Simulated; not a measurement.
CmTe in the rocksalt structure

Method: HSE06, scalar-relativistic; collinear spin; PAW, 420 eV, Γ-centred 6×6×6 mesh, 0.05 eV Gaussian smearing; PAW files: the program's generated set soft_2.

```cif
data_structure
_symmetry_space_group_name_H-M 'P 1'
_symmetry_Int_Tables_number 1
_cell_length_a 4.4144
_cell_length_b 4.4144
_cell_length_c 4.4144
_cell_angle_alpha 60.000
_cell_angle_beta 60.000
_cell_angle_gamma 60.000
_cell_volume 60.83
loop_
_atom_site_label
_atom_site_type_symbol
_atom_site_fract_x
_atom_site_fract_y
_atom_site_fract_z
_atom_site_occupancy
Cm1 Cm 0.50000 0.50000 0.50000 1
Te1 Te 0.00000 0.00000 0.00000 1
```

The cell was built from a prototype; rock salt is the usual structure of such lanthanide and actinide compounds.

Magnetic state: ferromagnetic, site spin moments Cm 6.91; Te -0.05 μB.

The volume is at zero pressure for this level.

Path: Γ–X–U | K–Γ–L–W–X, with Γ = (0.000, 0.000, 0.000), X = (0.500, 0.000, 0.500), U = (0.625, 0.250, 0.625), K = (0.375, 0.375, 0.750), L = (0.500, 0.500, 0.500), W = (0.500, 0.250, 0.750) in reciprocal vectors of the calculation's cell.

Task: Is it a metal or an insulator, and if it has a gap, where are the band edges on this path?

Result: A metal: bands cross the Fermi level.

Bands as a text map, energy in eV from the Fermi level (dashes), each leg drawn with the same width, + spin up, o spin down, # both:
```
  5.57 |+   ooooooo  +   +    +ooo
  5.14 |   o       #    + +#      
  4.71 |   oooo oo         ooooooo
  4.29 | o +  +###++   oo o    #  
  3.86 |  o ++ o       ++  #   o++
  3.43 |    ++o ++o o    oo #+#+++
  3.00 | + + o+###oo  o+o #o#o +# 
  2.57 |ooooo o+++oo#o oo  #  o# o
  2.14 |oo#ooo#o###o#o#oo##o#ooooo
  1.71 | ooo##o#ooo#o oo#o#ooo#o##
  1.29 |oo##oo+ oo##oo+ooo#+ +## o
  0.86 |+#+ ++    o##+o +oo###  ++
  0.43 |#+         ###o#o   +     
  0.00 |-o----------+-++------#---
 -0.43 |+       oo  +++           
 -0.86 | +o    o++             o  
 -1.29 |      o+               +o 
 -1.71 |  +ooo+                  o
 -2.14 |+  + +       +          + 
 -2.57 | +  +                    +
 -3.00 |o           +o+           
 -3.43 | o++++      # #          +
 -3.86 | +ooo##+   +# o+        #o
 -4.29 | o    #o## #o  o       #o 
 -4.71 |       +  #     #oo##o#o  
 -5.14 |    ooo###     + +++++#ooo
 -5.57 |  #o+++ ## +   o    +o +++
 -6.00 |   +      +o    +   o     
        Γ   X   UK   Γ   L   W   X
```

These numbers lack spin–orbit coupling. The run wasn't fully tested for a lower electronic state. For a metal under a hybrid functional this mesh is coarse. Site moments are of spin, integrated over atomic spheres. Only parallel moments were tried, so the real magnetic order may be another.

Cost: the HSE06 single point behind this (2 atoms in its input) took 3.9 min (wall time) on 4 threads of Intel Xeon 6975P-C (Granite Rapids). Launch command: `dft run input.yaml --threads 4 --pin off --max-ram 6144MiB --backend cpu --events-out ev --progress --plain --runs-dir out`. The host was shared, and the program was a development build.
